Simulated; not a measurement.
AlBPd₃ (cubic perovskite, space group No. 221), the unnamed program at the PBE level (PAW), all energies at zero smearing, with the estimated change up to a 700 eV cutoff added, with one set of potentials and settings (totals compare only within such a set). Cell of 5 atoms (1 Al, 3 Pd, 1 B): -21613.859 eV.

| element | reference phase | E (eV/atom) |
|---|---|---|
| Al | Fm-3m, 1 atoms in the cell | -537.5055 |
| Pd | Fm-3m, 1 atoms in the cell | -6972.9107 |
| B | R-3m, 12 atoms in the cell | -155.9170 |

Formation energy per atom, worked out: (-21613.859 − 1×(-537.5055) − 3×(-6972.9107) − 1×(-155.9170))/5 = -0.341 eV/atom (-33 kJ per mol of atoms), at 0 K, without zero-point energy or fitted corrections.

Space group Pm-3m (cubic perovskite). The start of the workflow was typed in or built on a structure type; neither database checked (COD, Materials Project) lists it. Whether it is the stable phase at ambient conditions was not checked. The cell was relaxed with PBE under the symmetry of its start; its stability against distortions is not shown here. The run is not spin-polarised. The references are the lowest solids computed at this level, not always the standard phases.

Potentials: the earlier of the program's two PAW sets.
